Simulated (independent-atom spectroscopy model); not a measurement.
SrPr₂Mn₃O₉: ion backscattering

Material: SrPr₂Mn₃O₉, density 6.216 g/cm³ (from a DFT-relaxed cell). Simulated ion backscattering from a thin film (Rutherford cross sections with L'Ecuyer screening, mean atomic weights, no energy loss or resonances); ideal resolution, and atoms about as light as the ion give no peak.

Input settings:

```yaml
task: "rbs"
elements: ["Sr", "Pr", "Mn", "O"]
counts: [1, 2, 3, 9]
density: 6.216   # g/cm^3
ion: "He"
ion_energy: 2.3   # MeV
scattering_angle: 120   # deg
```

Conditions: 2.3 MeV ⁴He ions, scattering angle 120°.

```
energy (keV)  assignment  relative intensity  kinematic factor  cross section (b/sr)
        1066           O                 7.8            0.4635                 0.104
        1848          Mn                27.0            0.8033                  1.08
        2005          Sr                20.8            0.8718                  2.50
        2112          Pr               100.0            0.9183                  6.00
```
